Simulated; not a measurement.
Data:

Starting cell, HgF₂ (fluorite):

```xyz
3
Lattice="0.0000 2.7265 2.7265 2.7265 0.0000 2.7265 2.7265 2.7265 0.0000" Properties=species:S:1:pos:R:3 pbc="T T T"
Hg     0.0000     0.0000     0.0000
F      4.0898     4.0898     4.0898
F      1.3633     1.3633     1.3633
```

The atoms are displaced by Q × the pattern below (from a DFPT mode at Γ, largest move 1; Q in Å), at fixed cell. It is one choice among 3 degenerate patterns.

| atom | x | y | z |
|---|---|---|---|
| Hg1 | 0.000 | 0.000 | -0.189 |
| F2 | 0.000 | 0.000 | 1.000 |
| F3 | 0.000 | 0.000 | 1.000 |

Method: LDA (plane waves to 420 eV, PAW, scalar-relativistic). k mesh 10×10×10 (Γ-centred), Fermi-Dirac smearing 0.05 eV. Energies are smeared free energies. HgF2 was relaxed with its symmetry unable to fall. Spin-orbit coupling is left out, though Hg is heavy. The zero of ΔE is the undisplaced structure.

The scan covers Q from -0.180 to 0.180 Å in 13 points.

**Question.** Is the energy the same for equal positive and negative displacements?

**Answer.** Even: the same for both signs.

**Question.** Which space group does the distorted structure have?

**Answer.** I4mm (No. 107), lowered from Fm-3m.

**Question.** What is the energy change at Q = 0.180 Å?

**Answer.** 114.6 meV/cell.

**Question.** What harmonic wavenumber does the curvature at Q = 0 give?

**Answer.** 206 cm⁻¹.

(A displaced cell: forces are minus the slopes of the energy, force constants its curvatures, and phonons follow from these.)
